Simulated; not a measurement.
Question: Each is relaxed and computed with r²SCAN in a plane-wave PAW code. Which is the only metal?
(A) HfSiO4, I4_1/amd (Hf on 4a, Si on 4b, O on 16h)
(B) CoSi, P2_13 (Co on 4a, Si on 4a)
(C) SiO2, P3_121 (Si on 3a, O on 6c)
(D) SiC, wurtzite

Answer: B, CoSi, P2_13 (Co on 4a, Si on 4a). CoSi: metal; SiO2: gap 6.60 eV (indirect); HfSiO4: gap 6.00 eV (indirect); SiC: gap 2.65 eV (indirect). All cells were relaxed under the symmetry of their starts (and spin orders); stability against distortions was not tested throughout. Rows with no word on spin ran without spin polarisation. Spin–orbit coupling is left out wherever it is not named.

Potentials: the later of the program's two PAW sets.
